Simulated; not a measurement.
The relaxed structure here is a generated cell of GaN: the first start was made by placing the elements on the sites of a structure type, and the end was not matched to a known phase here, so it may be hypothetical. Known forms of GaN include space group No. 186, 216.

One stationary structure of GaN. Space group P4₂/ncm (No. 138). The numbers are results of PBE (plane waves to 420 eV, PAW, scalar-relativistic), not measurements.

Space group P4₂/ncm, origin choice 1 (No. 138); a = 4.258 Å, b = 4.258 Å, c = 5.545 Å, α = 90.00°, β = 90.00°, γ = 90.00°

| atom | site | symmetry | x | y | z |
|---|---|---|---|---|---|
| Ga | 4c | ..2/m | 0.2500 | 0.2500 | 0.2500 |
| N | 4e | 2.mm | 0.0000 | 0.5000 | 0.0419 |

```yaml
volume_per_atom: 12.57 Å³
band_gap: no gap (metallic)
Density of states at the Fermi level: about 0.16 states/eV/atom (0.05 eV Fermi–Dirac broadening, 11×11×9 k-mesh)
shortest_distances: Ga–N 1.90 Å; N–N 2.77 Å; Ga–Ga 3.01 Å
k-mesh: 11×11×9
```

Band energies at high-symmetry points (eV from the Fermi level; labels of this space group; no spin-orbit coupling), from −5 eV up to 4.3 eV:

```json
[
 {"point": "Γ", "energies": "-3.65 -3.65 -1.96 -1.96 -0.99 -0.96 -0.81 -0.48 -0.48 0.44 2.36"},
 {"point": "X", "energies": "-3.86 -3.86 -2.23 -2.23 -2.14 -2.14 -0.16 -0.16 1.55 1.55 2.83 2.83"},
 {"point": "M", "energies": "-4.36 -4.36 -2.06 -2.06 -1.28 -1.28 -0.23 -0.23 1.42 1.42 3.98 3.98"},
 {"point": "Z", "energies": "-4.02 -4.02 -2.60 -2.60 -1.58 -1.58 -0.97 -0.97 0.23 0.23 1.89 1.89"},
 {"point": "R", "energies": "-3.07 -3.07 -3.07 -3.07 -2.68 -2.68 -2.68 -2.68 2.89 2.89 2.89 2.89"},
 {"point": "A", "energies": "-3.66 -3.66 -3.36 -3.36 -1.66 -1.66 -0.30 -0.30 2.42 2.42 3.44 3.44"}
]
```

No spin polarisation in the result.

The run could not lose the symmetry of its start: the end is stationary, and may be a saddle point rather than a minimum.

It was reached from a disturbed copy of a P4₂/mmc (No. 131) cell, against which it lies -0.04 eV/atom.
